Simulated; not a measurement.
SiO$_{2}$ in space group P3_121 (No. 152; O on 6c, Si on 3a) at seven volumes, the unnamed program at the LDA level (PAW), shape and atoms relaxed at each. One row is withheld.

```csv
V (Å³/atom),P (GPa),gap on the k-mesh (eV)
11.127,4.32,6.16
11.494,2.57,6.04
11.861,?,?
12.228,0.00,5.83
12.595,-0.85,5.74
12.962,-1.71,5.65
13.328,-2.25,5.56
```

### Question
Fit the shown pressures and predict the withheld one.

### Answer
P = (3/2)B₀(x^(7/2) − x^(5/2))[1 + (3/4)(B′ − 4)(x − 1)] with x = (V₀/V)^(2/3). Least squares on the six rows gives V₀ = 12.235 Å³/atom, B₀ = 34.2 GPa, B′ = 6.00. At V = 11.861, x = 1.0209 and P = 1.17 GPa. The run itself gave 1.15 GPa.

### Question
Do the same for the gap.

### Answer
A parabola in y = ln(V/V₀) gives E_g = 5.83 + (-3.3)y + (2)y² eV; at y = -0.0310 that is 5.93 eV. The run gave 5.94 eV.

Symmetry was held in the LDA relaxation; phonons on a q-mesh show no instability.

Potentials: the later of the program's two PAW sets.
